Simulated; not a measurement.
The relaxed structure here is a generated cell of Pb: the first start was made by placing the elements on the sites of a structure type, and the end was not matched to a known phase here, so it may be hypothetical. Known forms of Pb include space group No. 225.

One stationary structure of Pb. Level of theory: PBEsol (plane waves to 420 eV, PAW, scalar-relativistic).

```xyz
2
Lattice="-3.0766 3.0766 1.6459 3.0766 -3.0766 1.6459 3.0766 3.0766 -1.6459" Properties=species:S:1:pos:R:3 pbc="T T T"
Pb     0.0000     3.0766     0.8230
Pb     0.0000     0.0000     0.0000
```

### Question
Find the space group and the Wyckoff positions (tolerance 0.01 Å).

### Answer
Space group I4₁/amd, origin choice 1 (No. 141); a = b = 6.1533 Å, c = 3.2919 Å, α = β = γ = 90.00°

| atom | site | symmetry | x | y | z |
|---|---|---|---|---|---|
| Pb | 4a | -4m2 | 0.0000 | 0.0000 | 0.0000 |

This is the AFLOW prototype A_tI4_141_a (A5, as in Sn).

### Question
Give the shortest distances between elements (the closest pairs, up to four, under 3.6 Å).

### Answer
Pb–Pb 3.18 Å.

| Quantity | Result |
|---|---|
| Volume per atom | 31.16 Å³ |
| Band gap | no gap (metallic) |
| Density of states at the Fermi level | about 0.56 states/eV/atom (0.05 eV Fermi–Dirac broadening, 16×16×16 k-mesh) |

No spin polarisation in the result.

The run could not lower the symmetry of its start; a shaken copy of this end point relaxes with PBEsol to P6/mmm (No. 191), 0.03 eV/atom lower.
